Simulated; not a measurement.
In DFT-PBE with PAW potentials, MoS2 in the CdI2 type structure (P-3m1) relaxes to a = 3.195 Å, c = 6.923 Å. Mo has 6 nearest neighbours from 2.43 Å (octahedral); S has 3 nearest neighbours from 2.43 Å (trigonal pyramidal). Against the elements it lies at -59 kJ/mol-atom, with no fitted shifts.

Electronic character: metallic (no gap).

A made-up cell: these elements were put on the sites of a structure type; the Crystallography Open Database copy checked does not list it. It is not the phase usual at ambient conditions (space group No. 160, 194). The cell was relaxed with PBE under the symmetry of its start; whether a distortion lowers the energy is not shown. The run is not spin-polarised. A crystal of weakly bound layers computed without a dispersion correction: the cell and the soft elastic constants depend strongly on that. The references are the lowest solids computed at this level, not always the standard phases. Spin–orbit coupling is left out wherever it is not named.

Potentials: the later of the program's two PAW sets.
